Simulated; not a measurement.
A decomposition energy, worked out: Al2InN3

Computed with DFT PBE, scalar-relativistic, plane waves, PAW. Settings: cutoff 420 eV, Γ-centred meshes spaced at most about 0.3 Å⁻¹ (2π included), Gaussian smearing. No spin polarisation.

Formation energies are uncorrected and refer to the elements' standard structures at the same level (N₂ as a molecule).

Temperature and zero-point effects are left out.

A trial structure of Al2InN3 (reached from: Al and In ordered on rock salt sites; relaxed: space group I4/mmm (No. 139), a = 3.076 Å, c = 12.953 Å) has a formation energy of -0.458 eV/atom. At its composition the lowest mixture among the elements and 4 reference phases computed alike (others may be missing) consists of these:

| phase | source | ΔE_f (eV/atom) |
| --- | --- | --- |
| In (solid) | element | -0.002 |
| N2 (gas) | element | 0.000 |
| AlN (P6_3mc) | COD | -1.368 |

The lowest database cell of In (-0.002) lies slightly below the reference, hence the non-zero entry.

Question: Write the balanced decomposition and find its energy per atom, per formula unit and per mole of formula units.

Answer: Balancing Al, In and N gives 2 Al2InN3 → 2 In + N2 + 4 AlN. The left side holds 12 atoms, and the products take 2/12 (In), 2/12 (N2) and 8/12 (AlN) of them. The mixture therefore lies at 2/12 × (-0.002) + 2/12 × (0.000) + 8/12 × (-1.368) = -0.912 eV/atom. The reaction energy is -0.912 − (-0.458) = -0.454 eV/atom. Times 6 atoms that is -2.724 eV per Al2InN3, and times 96.485 it is -263 kJ per mole of Al2InN3. Decomposition is downhill, so the trial structure is unstable against this mixture. Entropy of the gas would favour the products further at finite temperature.
